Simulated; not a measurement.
Input:

Input:
```yaml
crystal:
  lattice:
    - [1.6696614483, 0.9639794866, 5.893302165]
    - [-1.6696614483, 0.9639794866, 5.893302165]
    - [0.0, -1.9279589733, 5.893302165]
  atoms:
    - { symbol: Sr, position: [0.0, 0.0, 0.0] }
    - { symbol: Hf, position: [0.5, 0.5, 0.5] }
    - { symbol: N, position: [0.2329299184, 0.2329299184, 0.2329299184] }
    - { symbol: N, position: [0.7670700816, 0.7670700816, 0.7670700816] }
kpoints:
  mp_grid: { grid: [7, 7, 7] }
hamiltonian:
  xc: hse06
  pseudopotentials: { kind: paw }
magnetization: { noncollinear: true, spin_orbit: true }
scf:
  n_extra_bands: 12
  occupations: { method: gaussian, width: 0.02 }
output:
  eigenvalues: true
  eigenstates:
    e_range: [-9.0, 9.8]
    kpoints:
      - [0.0, 0.0, 0.0]  # VBM
      - [0.5, 0.0, 0.5]  # CBM
      - [0.0, 0.0, 0.0]  # GAMMA
      - [0.5, 0.5, 0.5]  # T
      - [0.5, 0.0, 0.0]  # L
      - [0.5, 0.0, 0.5]  # F
      - [0.342251938, -0.342251938, 0.0]  # S_0
      - [0.657748062, 0.0, 0.342251938]  # S_2
      - [0.5, -0.1845038759, 0.1845038759]  # H_0
      - [0.8154961241, 0.1845038759, 0.5]  # H_2
```

Output (shortened):

```
basis.fft_grid_basis auto: the FFT boxes are laid along the combinations [[1, 0, -1], [0, 1, -1], [0, 0, 1]] of the cell's own vectors, 3.339, 3.339 and 6.201 …
Pseudopotential: Sr, paw_fr, valence charge 10
Pseudopotential: Hf, paw_fr, valence charge 26
Pseudopotential: N, paw_fr, valence charge 5
Functional definition: HSE06
non-collinear run that drives no moment, with spin-orbit …
Crystal: 4 atoms, lattice volume = 56.912 Å³
Basis set: ecut = 420 eV, 1117 PW (Γ), FFT grids on a1−a3, a2−a3, a3
Bands: 58, of which v1, the nominal top of the filled ones, is band 46 counted from 1 (45 counted from 0)
Symmetry: 12 space group operations + 12 with time reversal
k-points: 44 of 343
Projection manifold: j_resolved (fully-relativistic pseudo-atomic orbitals)
SCF iter   1: F=—  HF=-20058.477591 eV  |F-HF|=—  |Δ(HF+E_count)|=         —  Δρ=5.00e-2  dr2=2.15e0  dr2_m=0.00e0 (ungated)  ethr=1.00e-1  |M|=0.00e0 ∫|m|=0.00e0 μB  |m|>n=0.0e0 m-floor=0.0e0 τ_xc=0.0e0  β_m=0.30  ⟨swp⟩=5.9  Hψ=9391  notcnv=0
preconditioner: auto → none
SCF iter   2: F=—  HF=-20058.149319 eV  |F-HF|=—  |Δ(HF+E_count)|=   3.28e-1  Δρ=3.21e-2  dr2=3.08e-1  dr2_m=0.00e0 (ungated)  ethr=4.68e-3  |M|=0.00e0 ∫|m|=0.00e0 μB  |m|>n=0.0e0 m-floor=0.0e0 τ_xc=0.0e0  β_m=0.33  ⟨swp⟩=5.6  Hψ=6850  notcnv=0  defer=61
SCF iter   3: F=—  HF=-20058.154895 eV  |F-HF|=—  |Δ(HF+E_count)|=   5.58e-3  Δρ=1.97e-2  dr2=1.17e-1  dr2_m=0.00e0 (ungated)  ethr=6.70e-4  |M|=0.00e0 ∫|m|=0.00e0 μB  |m|>n=0.0e0 m-floor=0.0e0 τ_xc=0.0e0  β_m=0.54  ⟨swp⟩=3.5  Hψ=5437  notcnv=0  defer=31
iter 4 solved again at ethr=3.95e-6 eV; its pass at ethr=2.54e-4 eV (dr2=1.82e-3 eV) is discarded
SCF iter   4: F=—  HF=-20058.177650 eV  |F-HF|=—  |Δ(HF+E_count)|=   2.28e-2  Δρ=2.53e-3  dr2=2.00e-3  dr2_m=0.00e0 (ungated)  ethr=3.95e-6  |M|=0.00e0 ∫|m|=0.00e0 μB  |m|>n=0.0e0 m-floor=0.0e0 τ_xc=0.0e0  β_m=0.52  ⟨swp⟩=5.6  Hψ=13318  notcnv=0  defer=52
SCF iter   5: F=—  HF=-20058.177733 eV  |F-HF|=—  |Δ(HF+E_count)|=   8.35e-5  Δρ=9.95e-4  dr2=5.97e-4  dr2_m=0.00e0 (ungated)  ethr=3.95e-6  |M|=0.00e0 ∫|m|=0.00e0 μB  |m|>n=0.0e0 m-floor=0.0e0 τ_xc=0.0e0  β_m=0.57  ⟨swp⟩=3.8  Hψ=6892  notcnv=0  defer=44
SCF iter   6: F=—  HF=-20058.177770 eV  |F-HF|=—  |Δ(HF+E_count)|=   3.72e-5  Δρ=7.26e-4  dr2=4.56e-4  dr2_m=0.00e0 (ungated)  ethr=1.30e-6  |M|=0.00e0 ∫|m|=0.00e0 μB  |m|>n=0.0e0 m-floor=0.0e0 τ_xc=0.0e0  β_m=0.46  ⟨swp⟩=4.6  Hψ=6123  notcnv=0  defer=36
SCF iter   7: F=—  HF=-20058.177677 eV  |F-HF|=—  |Δ(HF+E_count)|=   9.31e-5  Δρ=1.90e-4  dr2=2.27e-5  dr2_m=0.00e0 (ungated)  ethr=9.92e-7  |M|=0.00e0 ∫|m|=0.00e0 μB  |m|>n=0.0e0 m-floor=0.0e0 τ_xc=0.0e0  β_m=0.51  ⟨swp⟩=3.3  Hψ=5234  notcnv=0  defer=19
SCF iter   8: F=-20058.177676 eV  HF=-20058.177676 eV  |F-HF|=2.82e-7  |Δ(HF+E_count)|=   1.03e-6  Δρ=4.92e-5  dr2=4.95e-7  dr2_m=0.00e0 (ungated)  ethr=4.93e-8  |M|=0.00e0 ∫|m|=0.00e0 μB  |m|>n=0.0e0 m-floor=0.0e0 τ_xc=0.0e0  ⟨swp⟩=4.1  Hψ=6233  notcnv=0  defer=7
SCF 1 stopped early in 8 iterations: F = -20058.177676 eV  dr2 = 4.95e-7
orbital symmetrization limited by the memory budget …
Crystal: 4 atoms, lattice volume = 56.912 Å³
Projection manifold: j_resolved (fully-relativistic pseudo-atomic orbitals)
Exchange kernel: α = 0.2500, screened, ω = 0.2079 Å⁻¹, Wigner–Seitz truncation, v(0) = 1046.7092 eV·Å³, q-mesh 7×7×7, nearest image of the exchange supercell L …
Frozen-core exchange: fock
SCF iter   1: F=—  HF=-20042.906587 eV  |F-HF|=—  |Δ(HF+E_count)|=         —  Δρ=8.45e-3  dr2=4.98e-2  dr2_m=0.00e0 (ungated)  ethr=1.08e-8  |M|=0.00e0 ∫|m|=0.00e0 μB  |m|>n=0.0e0 m-floor=0.0e0 τ_xc=0.0e0  β_m=0.30  ⟨swp⟩=11.5  Hψ=17658  notcnv=0
preconditioner: auto → none
SCF iter   2: F=—  HF=-20042.856348 eV  |F-HF|=—  |Δ(HF+E_count)|=   5.02e-2  Δρ=3.51e-3  dr2=1.26e-2  dr2_m=0.00e0 (ungated)  ethr=1.08e-8  |M|=0.00e0 ∫|m|=0.00e0 μB  |m|>n=0.0e0 m-floor=0.0e0 τ_xc=0.0e0  β_m=0.39  ⟨swp⟩=7.0  Hψ=12690  notcnv=0
SCF iter   3: F=—  HF=-20042.849137 eV  |F-HF|=—  |Δ(HF+E_count)|=   7.21e-3  Δρ=1.81e-3  dr2=4.09e-3  dr2_m=0.00e0 (ungated)  ethr=1.08e-8  |M|=0.00e0 ∫|m|=0.00e0 μB  |m|>n=0.0e0 m-floor=0.0e0 τ_xc=0.0e0  β_m=0.44  ⟨swp⟩=6.5  Hψ=11506  notcnv=0
SCF iter   4: F=—  HF=-20042.869628 eV  |F-HF|=—  |Δ(HF+E_count)|=   2.05e-2  Δρ=1.41e-3  dr2=1.50e-3  dr2_m=0.00e0 (ungated)  ethr=1.08e-8  |M|=0.00e0 ∫|m|=0.00e0 μB  |m|>n=0.0e0 m-floor=0.0e0 τ_xc=0.0e0  β_m=0.44  ⟨swp⟩=6.5  Hψ=12179  notcnv=0
SCF iter   5: F=—  HF=-20042.868848 eV  |F-HF|=—  |Δ(HF+E_count)|=   7.80e-4  Δρ=3.40e-4  dr2=7.06e-5  dr2_m=0.00e0 (ungated)  ethr=1.08e-8  |M|=0.00e0 ∫|m|=0.00e0 μB  |m|>n=0.0e0 m-floor=0.0e0 τ_xc=0.0e0  β_m=0.46  ⟨swp⟩=6.0  Hψ=9484  notcnv=0
SCF iter   6: F=—  HF=-20042.869093 eV  |F-HF|=—  |Δ(HF+E_count)|=   2.45e-4  Δρ=2.08e-4  dr2=2.65e-5  dr2_m=0.00e0 (ungated)  ethr=1.08e-8  |M|=0.00e0 ∫|m|=0.00e0 μB  |m|>n=0.0e0 m-floor=0.0e0 τ_xc=0.0e0  β_m=0.46  ⟨swp⟩=5.0  Hψ=9108  notcnv=0
SCF iter   7: F=-20042.869085 eV  HF=-20042.869085 eV  |F-HF|=1.09e-7  |Δ(HF+E_count)|=   7.29e-6  Δρ=7.20e-5  dr2=2.88e-6  dr2_m=0.00e0 (ungated)  ethr=1.08e-8  |M|=0.00e0 ∫|m|=0.00e0 μB  |m|>n=0.0e0 m-floor=0.0e0 τ_xc=0.0e0  ⟨swp⟩=4.0  Hψ=6504  notcnv=0
SCF 2 stopped early in 7 iterations: F = -20042.869085 eV  dr2 = 2.88e-6
hybrid outer 1: dexx = +2.252e-2 eV, tail = 1.03e-3 eV
Crystal: 4 atoms, lattice volume = 56.912 Å³
Projection manifold: j_resolved (fully-relativistic pseudo-atomic orbitals)
Exchange kernel: α = 0.2500, screened, ω = 0.2079 Å⁻¹, Wigner–Seitz truncation, v(0) = 1046.7092 eV·Å³, q-mesh 7×7×7, nearest image of the exchange supercell L …
Frozen-core exchange: fock
SCF iter   1: F=—  HF=-20042.868732 eV  |F-HF|=—  |Δ(HF+E_count)|=         —  Δρ=1.02e-4  dr2=4.74e-6  dr2_m=0.00e0 (ungated)  ethr=1.12e-5  |M|=0.00e0 ∫|m|=0.00e0 μB  |m|>n=0.0e0 m-floor=0.0e0 τ_xc=0.0e0  β_m=0.30  ⟨swp⟩=3.5  Hψ=5262  notcnv=0
preconditioner: auto → none
SCF iter   2: F=—  HF=-20042.868734 eV  |F-HF|=—  |Δ(HF+E_count)|=   2.18e-6  Δρ=6.11e-5  dr2=1.81e-6  dr2_m=0.00e0 (ungated)  ethr=9.62e-9  |M|=0.00e0 ∫|m|=0.00e0 μB  |m|>n=0.0e0 m-floor=0.0e0 τ_xc=0.0e0  β_m=0.30  ⟨swp⟩=4.0  Hψ=7084  notcnv=0
SCF iter   3: F=—  HF=-20042.868734 eV  |F-HF|=—  |Δ(HF+E_count)|=   4.18e-7  Δρ=3.60e-5  dr2=1.93e-7  dr2_m=0.00e0 (ungated)  ethr=3.59e-9  |M|=0.00e0 ∫|m|=0.00e0 μB  |m|>n=0.0e0 m-floor=0.0e0 τ_xc=0.0e0  β_m=0.61  ⟨swp⟩=3.1  Hψ=5196  notcnv=0
SCF iter   4: F=-20042.868733 eV  HF=-20042.868734 eV  |F-HF|=3.40e-8  |Δ(HF+E_count)|=   9.08e-9  Δρ=7.05e-6  dr2=6.63e-8  dr2_m=0.00e0 (ungated)  ethr=3.75e-10  |M|=0.00e0 ∫|m|=0.00e0 μB  |m|>n=0.0e0 m-floor=0.0e0 τ_xc=0.0e0  ⟨swp⟩=4.3  Hψ=6179  notcnv=0  defer=2
SCF 3 converged in 4 iterations: F = -20042.868733 eV  dr2 = 6.63e-8
hybrid outer 2: dexx = +1.760e-6 eV, tail = 2.79e-7 eV, Δε = 7.39e-3 eV (about 4.38e-4 eV left of the loop's levels)
NSCF: frozen V_eff on 10 k-points
hybrid SCF converged: 2 outer / 11 inner (+8 warm-up), last move |dexx| = 1.76e-6 eV, tail = 2.79e-7 eV
Stability not checked (fock_operator)
Magnetization: |M| = 0.0000 μB,  M = (+0.0000, +0.0000, +0.0000) μB
Absolute magnetization: 0.0000 μB (∫|m|)
  site 0: m = (+0.0000, +0.0000, +0.0000) μB, |m| = 0.0000 μB  (R = 1.08 Å)
  site 1: m = (+0.0000, +0.0000, +0.0000) μB, |m| = 0.0000 μB  (R = 0.93 Å)
  site 2: m = (+0.0000, +0.0000, +0.0000) μB, |m| = 0.0000 μB  (R = 0.93 Å)
  site 3: m = (+0.0000, +0.0000, +0.0000) μB, |m| = 0.0000 μB  (R = 0.93 Å)
Free energy (F): -20042.868734 eV
Frozen-core exchange: fock
Harris-Foulkes:  -20042.868734 eV  (|F-HF|=3.40e-8)
Internal energy: -20042.868734 eV  (E = F + TS)
E sigma→0 (E₀):  -20042.868734 eV
Fermi energy:    14.670898 eV
--- Per-component energies (eV) ---
  E_band       = -130.460205
  E_kinetic    = 926.912383
  E_local      = -7509.169547  (includes V_loc(G=0)·N_el)
  E_nonlocal   = -969.152351
  E_hartree    = 3371.468612
  E_xc         = -473.380393
  E_vxc        = -463.299235  (∫ρ·V_xc dr)
  E_exx        = -165.575298  (= α·E_x^exact, valence–valence)
  E_paw        = -9821.732197  (= ΣΔE_a)
  E_vpaw       = 1472.453284  (= ΣTr[D̂ρ^β])
  E_aug_tail   = 0.000183  (compensation charges beyond the density's cutoff)
  E_ewald      = -5403.034542
  E_core_change = 0.794416  (= ΣΔE_core)
  E_smearing   =  0.000000  (= −TS)
  E_closure    =  0.000000  (closes the sum)
  Σ components = -20042.868734   (vs F -20042.868734, Δ=3.64e-12)
  [band-id]    e_kinetic+e_local+e_nonlocal+2·e_hartree+e_vxc+2·e_exx+e_vpaw+e_augmentation_tail = -130.468652   (vs E_band -130.460205, Δ=-8.45e-3)
--- Band table (eV; the first three rows and the last of 44) ---
  k-point 0: bands = ["-50.0549", "-50.0549", "-23.0324", "-23.0324", "-22.2264", "-22.2264", "-15.3043", "-15.3043", "-14.9693", "-14.9693", "-3.8957", "-3.8957", "-2.6238", "-2.6238", "-2.0161", "-2.0161", "-1.3919", "-1.3919", "-0.9531", "-0.9531", …
  k-point 1: bands = ["-50.0500", "-50.0500", "-23.0525", "-23.0525", "-22.1834", "-22.1834", "-15.3164", "-15.3164", "-15.0503", "-15.0503", "-3.8697", "-3.8697", "-2.8634", "-2.8634", "-2.2610", "-2.2610", "-0.9894", "-0.9894", "-0.9437", "-0.9437", …
  k-point 2: bands = ["-50.0390", "-50.0390", "-23.0982", "-23.0982", "-22.0852", "-22.0852", "-15.3945", "-15.3945", "-15.1698", "-15.1698", "-4.0472", "-4.0472", "-3.1327", "-3.1327", "-2.4558", "-2.4558", "-0.9529", "-0.9529", "-0.9301", "-0.9301", …
  k-point 43: bands = ["-50.0500", "-50.0500", "-23.0559", "-23.0559", "-22.1804", "-22.1804", "-15.3096", "-15.3096", "-15.0506", "-15.0506", "-4.0364", "-4.0364", "-2.9251", "-2.9251", "-2.2401", "-2.2401", "-0.9757", "-0.9757", "-0.9208", "-0.9208", …
```

Cost: around 30 core-minutes (rough) on shared cores.

The points marked VBM and CBM come from a semilocal run.

Space group R-3m. The first step of the workflow began from a Materials Project structure, measured or hypothetical; the Crystallography Open Database copy checked does not list it. Its standing as an ambient phase is unchecked. Symmetry was held in the HSE06 relaxation; its stability against distortions is not shown here. No spin polarisation was allowed.

Potentials: the later of the program's two PAW sets.

The program is a plane-wave DFT code.
